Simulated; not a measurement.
Ir₄W: competing structures

These are results of DFT PBE, scalar-relativistic, plane waves, PAW, not measurements. All cells share a 420 eV cutoff and Γ-centred k meshes spaced at most about 0.3 Å⁻¹ (about 0.25 or finer for metals, 2π included). No spin polarisation.

Formation energies are uncorrected and refer to the elements' standard structures at the same level.

Temperature and zero-point effects are left out. Only the structures computed here compete, so a lower one can exist. For metals, differences of a few meV/atom aren't resolved. These runs have no spin–orbit coupling, which can matter for Ir and W.

Invented guesses and database cells were relaxed alike, and ends that match in structure were merged. ΔE counts from the first row. Coordination counts all near atoms (those within 1.25 times the shortest distance at each site; a plus sign parts nearer from farther groups; a slash parts the counts of unlike sites). The ends were matched against large subsets of the Crystallography Open Database and the Materials Project, so a missing match doesn't prove that a structure is unreported.

```
#              reached from  type and space group  atoms  Å³/atom        coordination  ΔE (meV/atom)  gap on mesh (eV)       in databases
1  a Materials Project cell        R-3m (No. 166)      5     14.8         Ir 12, W 12              0              0.00  Materials Project
2               random cell      P4/mmm (No. 123)      5     17.5          Ir 6, W 10            516              0.00           no match
3               random cell         Fmm2 (No. 42)      5     18.4        Ir 7/12, W 7            553              0.00           no match
4               random cell      P6/mmm (No. 191)      5     17.2        Ir 4+4, W 12            575              0.00           no match
5               random cell      P4/mmm (No. 123)      5     17.5           Ir 7, W 8            605              0.00           no match
6               random cell      P4/nmm (No. 129)     10     17.5       Ir 6/7/8, W 8            606              0.00           no match
7               random cell      P4/mmm (No. 123)      5     16.9  Ir 1+5/9+4, W 10+4            617              0.00           no match
8               random cell      P6/mmm (No. 191)      5     22.4         Ir 2/6, W 8           1570              0.00           no match
9               random cell       Pm-3m (No. 221)      5     20.2      Ir 2/6, W 12+8           2437              0.00           no match
```

The lowest: Space group R-3m (No. 166), trigonal, a = 2.751 Å, c = 33.878 Å. Ir on its first site is surrounded by 3 W at 2.75 Å and 9 Ir at 2.75–2.79 Å; Ir on its second site has 12 Ir at 2.72–2.79 Å; W has 6 Ir at 2.75 Å and 6 W at 2.75 Å. Its energy over the elements is −0.05 eV/atom. Whether it is stable depends on the other phases of the system, which aren't compared here. Materials Project cells can be hypothetical, and an observed structure of this formula, if there is one, may be missing.

```xyz
5
Lattice="1.3756 0.7942 11.2926 -1.3756 0.7942 11.2926 0.0000 -1.5884 11.2926" Properties=species:S:1:pos:R:3 pbc="T T T"
Ir    0.0000    0.0000   20.3418
Ir    0.0000    0.0000    6.7496
Ir    0.0000    0.0000   27.1283
Ir    0.0000    0.0000   13.5360
W     0.0000    0.0000    0.0000
```

The second: Space group P4/mmm (No. 123), tetragonal, a = 5.643 Å, c = 2.747 Å. Ir has 2 Ir at 2.46 Å, 2 W at 2.64 Å and 2 Ir at 2.75 Å; W is surrounded by 8 Ir at 2.64 Å and 2 W at 2.75 Å. Counting all near atoms, the first has Ir 12, W 12 and the second has Ir 6, W 10. Cells relaxed within their symmetry can be saddle points. Some candidate types were left out of the draw beforehand, so a known form may be missing.
